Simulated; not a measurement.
In$_{2}$Pt:
```xyz
3
Lattice="0.0000 3.2030 3.2030 3.2030 0.0000 3.2030 3.2030 3.2030 0.0000" Properties=species:S:1:pos:R:3 pbc="T T T"
In     1.6015     1.6015     1.6015
In     4.8046     4.8046     4.8046
Pt     0.0000     0.0000     0.0000
```

Relaxed with r²SCAN. Special points in fractions of this cell's reciprocal vectors: Γ (0.000, 0.000, 0.000); X (0.500, 0.000, 0.500); U (0.625, 0.250, 0.625); K (0.375, 0.375, 0.750); L (0.500, 0.500, 0.500); W (0.500, 0.250, 0.750).

### Question
List the band energies nearest the Fermi level at these points for r²SCAN in a plane-wave PAW code.

### Answer
In eV from the Fermi level; about four levels below and three above (degenerate sets whole), none deeper than 8.9 eV; points with the same levels are listed once.

```tsv
k	below	above
Γ	-4.34 -4.34 -4.34 -2.98 -2.98	1.35 4.65 4.65 4.65
X	-3.00 -2.69 -1.54 -1.54	1.71 3.76 10.66 10.66
U	-3.27 -2.70 -1.98 -0.54	2.65 5.72 8.04
L	-3.93 -3.93 -3.12 -2.96 -2.96	1.54 1.54 3.62
W	-2.89 -2.57 -2.57 -1.04	5.03 5.03 6.54
```

Space group Fm-3m (fluorite or antifluorite type). The first step of the workflow began from a Materials Project structure, measured or hypothetical; the Crystallography Open Database files this formula in space group No. 225, but the cells were not matched. Whether it is the stable phase at ambient conditions was not checked. The r²SCAN relaxation kept the symmetry of its start; its stability against distortions is not shown here. No spin polarisation was allowed. Spin–orbit coupling is left out wherever it is not named.

Potentials: the later of the program's two PAW sets.
